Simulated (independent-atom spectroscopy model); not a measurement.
Data sheet for Zn₁₁Co₂ from an independent-atom model

Density 8.083 g/cm³ (from a DFT-relaxed cell); formula mass 837 g/mol; mass fractions Zn 85.9 %, Co 14.1 %.

**Photon attenuation.** Computed as the mass-weighted sum of elemental attenuation coefficients from the Elam tables.

```csv
hν (keV),μ/ρ (cm²/g),half-value layer (mm),photo (%),coherent (%),incoherent (%)
2.24,1707,0.000502,99.7,0.3,0.0
5,203.7,0.00421,98.5,1.5,0.0
5.92,128.7,0.00666,97.9,2.0,0.0
10,226.2,0.00379,99.3,0.7,0.0
122.1,0.3235,2.65,52.2,9.9,37.9
132,0.2817,3.04,47.2,9.9,42.9
300,0.1135,7.56,10.0,5.2,84.8
356,0.1017,8.43,6.9,4.1,89.0
511,0.08338,10.3,3.2,2.5,94.4
661.7,0.07312,11.7,1.9,1.7,96.4
```

**Photoelectron survey.** Simulated survey. Each area is atoms × Dirac-Hartree-Slater cross section × dipole angular factor (unpolarised light) × TPP-2M mean free path, with flat transmission and tabulated elemental binding energies, so there are no chemical shifts. The TPP-2M gap parameter is set to 0, which shortens the paths if the solid is an insulator. At this photon energy non-dipole terms are ignored and TPP-2M is extrapolated. Listed are full shells bound by more than 14 eV, with kinetic energy above 150 eV and area above 1 % of the strongest (a doublet is listed only if both partners pass the cuts on binding and kinetic energy, and then whole if its stronger partner passes 1 %); Auger lines and the 2s levels of N, O and F are left out, and shallow levels are bands in real solids.

Conditions: photon energy 5414.7 eV, 54.7° between source and analyser.

| binding energy (eV) | assignment | relative intensity |
| --- | --- | --- |
| 58.9 | Co 3p3/2 | 1.4 |
| 59.9 | Co 3p1/2 | 0.76 |
| 88.6 | Zn 3p3/2 | 13.1 |
| 91.4 | Zn 3p1/2 | 7.1 |
| 101.0 | Co 3s | 2.4 |
| 139.8 | Zn 3s | 17.8 |
| 778.1 | Co 2p3/2 | 10.2 |
| 793.2 | Co 2p1/2 | 5.4 |
| 925.1 | Co 2s | 14.1 |
| 1021.8 | Zn 2p3/2 | 91.0 |
| 1044.9 | Zn 2p1/2 | 48.8 |
| 1196.2 | Zn 2s | 100.0 |

**Electron mean free paths.** Calculated: TPP-2M for λ, Dirac partial waves of free atoms for elastic scattering, and the effective attenuation length L = λ(1 − 0.738 ω), ω being the single-scattering albedo. The TPP-2M gap parameter is set to 0, which shortens the paths if the solid is an insulator. Both formulas are extrapolated above 2 keV.

TPP-2M valence count per formula unit: 150; free-electron plasmon energy 34.7 eV.

```tsv
energy (eV)	inelastic λ (nm)	elastic (nm)	transport (nm)	albedo	attenuation length (nm)
133	0.475	0.409	0.814	0.369	0.346
200	0.570	0.417	0.860	0.398	0.402
300	0.715	0.481	1.10	0.393	0.507
700	1.26	0.731	2.57	0.329	0.952
1000	1.63	0.884	3.99	0.290	1.28
1030	1.67	0.898	4.15	0.287	1.32
5000	5.84	2.26	40.1	0.127	5.29
10000	10.4	3.63	121	0.080	9.81
```

**X-ray optical constants.** With n = 1 − δ + iβ, δ and β are computed by summing Henke factors over the formula unit; they are rough near edges. The attenuation length counts photoabsorption alone, and no critical angle is given where β exceeds 0.3 δ.

```
hν (eV)          δ          β  attenuation length (μm)  critical angle (°)
    137  2.515e-02  3.208e-02                   0.0224                   –
  392.4  6.819e-03  2.516e-03                   0.0999                   –
    700  2.024e-03  3.785e-04                    0.372                3.65
 1253.6  7.835e-04  4.646e-04                    0.169                   –
   2770  2.013e-04  2.835e-05                     1.26                1.15
 2984.3  1.733e-04  2.158e-05                     1.53                1.07
 8047.8  2.241e-05  9.201e-07                     13.3               0.384
 9251.7  1.647e-05  5.502e-07                     19.4               0.329
```

The total electron density is 2.23 per Å³.
